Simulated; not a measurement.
The relaxed structure here is a generated cell of Al: the first start was made by placing the elements on the sites of a structure type, and the end was not matched to a known phase here, so it may be hypothetical. Known forms of Al include space group No. 225.

One stationary structure of Al. Space group P6₃/mmc (No. 194), hcp (Mg type). Computed with r2SCAN (plane waves to 500 eV, PAW, scalar-relativistic).

```xyz
2
Lattice="2.8167 0.0000 0.0000 -1.4083 2.4393 0.0000 0.0000 0.0000 4.6561" Properties=species:S:1:pos:R:3 pbc="T T T"
Al     0.0000     1.6262     3.4921
Al     1.4083     0.8131     1.1640
```

```json
{
  "volume_per_atom": "16.00 Å³",
  "band_gap": "zero (metallic)",
  "Density of states at the Fermi level": "about 0.44 states/eV/atom (0.05 eV Fermi–Dirac broadening, 19×19×10 k-mesh)",
  "shortest_distances": "Al–Al 2.82 Å",
  "k-mesh": "19×19×10"
}
```

No spin polarisation in the result.

The run could not lose the symmetry of its start: the end is stationary, and may be a saddle point rather than a minimum.

It was reached from a disturbed copy of a I4/mmm (No. 139) cell (AFLOW prototype A_tI2_139_a (A_a)), against which it lies -0.05 eV/atom.
